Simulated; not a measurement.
**How far is this Ga₆As from the hull?**

Theory: DFT PBE, scalar-relativistic, plane waves, PAW. All cells share a 420 eV cutoff and Γ-centred k meshes spaced at most about 0.3 Å⁻¹ (about 0.25 or finer for metals, 2π included). No spin polarisation.

The zero of energy is the elements' standard structures at the same level; no fitted shifts are applied.

Temperature and zero-point effects are left out. The reference form of As is held partly by dispersion forces, which this level lacks.

The competitors are the elements and 2 reference phases of this chemical system (from databases or known types: Ga3As, GaAs), relaxed at the same level; other known phases may be missing.

The candidate was reached from: Zn6Mo type (Fm-3m).

```
CELL_PARAMETERS angstrom
0.00000 4.16123 4.16123
4.16123 0.00000 4.16123
4.16123 4.16123 0.00000
ATOMIC_POSITIONS crystal
Ga 0.50000 0.50000 0.00000
Ga 0.50000 0.00000 0.50000
Ga 0.00000 0.00000 0.50000
Ga 0.00000 0.50000 0.00000
Ga 0.00000 0.50000 0.50000
Ga 0.50000 0.00000 0.00000
As 0.00000 0.00000 0.00000
```

The lowest competing mixture at this composition:

| phase | space group | source | share of atoms | ΔE_f (eV/atom) |
| --- | --- | --- | --- | --- |
| Ga | - | element | 0.7143 | -0.0013 |
| GaAs | F-43m (No. 216) | COD | 0.2857 | -0.352 |

The lowest database cell of Ga (-0.0013) lies slightly below the reference, hence the non-zero entry.

Question: What are the hull's energy here, the candidate's formation energy and its margin?

Answer: The hull lies at -0.101 eV/atom, the weighted sum of the last column. The candidate has 0.096 eV/atom, which is 197 meV/atom above it (198 meV/atom from unrounded values). The candidate matches no cell in the subsets of the Crystallography Open Database and the Materials Project at hand. It is metastable at best. Whether it is a true minimum wasn't tested by phonons.
